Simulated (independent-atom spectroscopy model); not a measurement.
Simulated: angle-resolved photoelectron peak ratio of a uniform film on a substrate, with effective attenuation lengths from TPP-2M inelastic mean free paths (nominal band gaps) corrected for elastic scattering by the single-scattering albedo, Dirac-Hartree-Slater cross sections, magic-angle geometry in the dipole approximation. Angles are from the surface normal. Film BN (2.04 g/cm³) on SrTiO₃ (5.12 g/cm³), photon energy 1253.6 eV, peaks N 1s (film) and O 1s (substrate).

Attenuation lengths: 2.34 nm for the film peak in the film, 2.04 nm for the substrate peak in the film and 1.25 nm in the substrate.

Problem. The model is R = R∞·[1 − exp(−d/(L_f cos θ))]/exp(−d/(L_s cos θ)), with L_f and L_s the lengths of the film and substrate peaks in the film, and R∞ = 1.146 the ratio of the two bulk signals. How thick is the film?

| emission angle (°) | film/substrate ratio |
| --- | --- |
| 0 | 0.830 |
| 10 | 0.847 |
| 20 | 0.904 |
| 30 | 1.01 |
| 40 | 1.21 |
| 45 | 1.36 |
| 50 | 1.58 |
| 55 | 1.89 |

Solution. d = 1.2 nm. At normal emission 1 − exp(−d/L_f) = 0.402 and exp(−d/L_s) = 0.555, which gives R ≈ 0.830.
